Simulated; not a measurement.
Here is the system:

AlN:
```cif
data_Al2N2
_chemical_formula_sum 'Al2 N2'
_space_group_name_H-M_alt 'P 1'
_space_group_IT_number 1
_cell_length_a 3.11361
_cell_length_b 3.11361
_cell_length_c 4.98342
_cell_angle_alpha 90.000
_cell_angle_beta 90.000
_cell_angle_gamma 120.000
loop_
_space_group_symop_operation_xyz
  'x, y, z'
loop_
_atom_site_label
_atom_site_type_symbol
_atom_site_fract_x
_atom_site_fract_y
_atom_site_fract_z
_atom_site_occupancy
Al1 Al 0.66667 0.33333 0.49902 1
Al2 Al 0.33333 0.66667 0.99902 1
N1 N 0.66667 0.33333 0.88098 1
N2 N 0.33333 0.66667 0.38098 1
```

This is the PBEsol-relaxed structure.

Task: All from plane-wave PAW PBEsol, unless another level is named. Predict the Born charges (a third of the trace).

Result: Al +2.58, N -2.58 e.

Task: What about the electronic dielectric constant ε∞ (DFPT)?

Result: 4.50 (xx = yy), 4.73 (zz).

Task: And the largest static χ(2) component?

Result: 8.8 pm/V.

Space group P6_3mc (wurtzite). The cell was relaxed with PBEsol under the symmetry of its start.

Potentials: the earlier of the program's two PAW sets. The files were generated under PBE; for other functionals the program regenerates the frozen cores, and for LDA and PBEsol the local potential too.
